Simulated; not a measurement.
Space group P6₃/mmc (No. 194); a = b = 3.1276 Å, c = 4.9793 Å, α = β = 90.00°, γ = 120.00°

| atom | site | symmetry | x | y | z |
|---|---|---|---|---|---|
| Si | 2c | -6m2 | 0.3333 | 0.6667 | 0.2500 |
| C | 2d | -6m2 | 0.6667 | 0.3333 | 0.2500 |

Problem. Describe the stacking of atomic layers parallel to (001) and the surface mesh of an ideal cut.

Solution. Surface mesh 3.128 Å × 3.128 Å, angle 120.0°, area 8.47 Å². The stacking repeats (up to a lateral shift) every 4.979 Å. Layers (atoms within 0.1 Å grouped), per mesh:

| layer | height (Å) | atoms | gap to next (Å) |
|---|---|---|---|
| 1 | 0.00 | C Si | 2.49 |
| 2 | 2.49 | C Si | 2.49 |

Cell and atoms are relaxed ones (r2SCAN+D4, not spin-polarised). This is a model phase: the elements were set into a structure type, and it need not exist. (spglib and pymatgen; tolerance 0.01 Å.)
